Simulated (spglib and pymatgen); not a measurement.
Space group P6/mmm (No. 191); a = b = 4.567 Å, c = 2.826 Å, α = β = 90.00°, γ = 120.00°

```csv
atom,site,symmetry,x,y,z
Ti,1a,6/mmm,0.0000,0.0000,0.0000
Ti,2d,-6m2,0.3333,0.6667,0.5000
```

Which lines does a powder of this crystal give with Fe Kα radiation (λ = 1.93735 Å)?

Simulated powder pattern, Fe Kα, λ = 1.93735 Å (kinematic, ideal powder, no thermal factors, no anomalous dispersion; the 30 strongest lines at most, above 1 %, up to 2θ = 90°):

```csv
2θ (°),d (Å),I/Imax (%),hkl
40.09,2.826,7.2,(0001)
49.83,2.300,91,(1 0 -1 1)
50.20,2.284,100,(1 1 -2 0)
66.10,1.776,9.4,(1 1 -2 1)
73.43,1.620,27,(2 0 -2 1)
86.55,1.413,6.6,(0002)
```

The structure is the DFT-relaxed one (GGA, GGA+U or r2SCAN) of Materials Project entry mp-72. (spglib and pymatgen; tolerance 0.01 Å.)
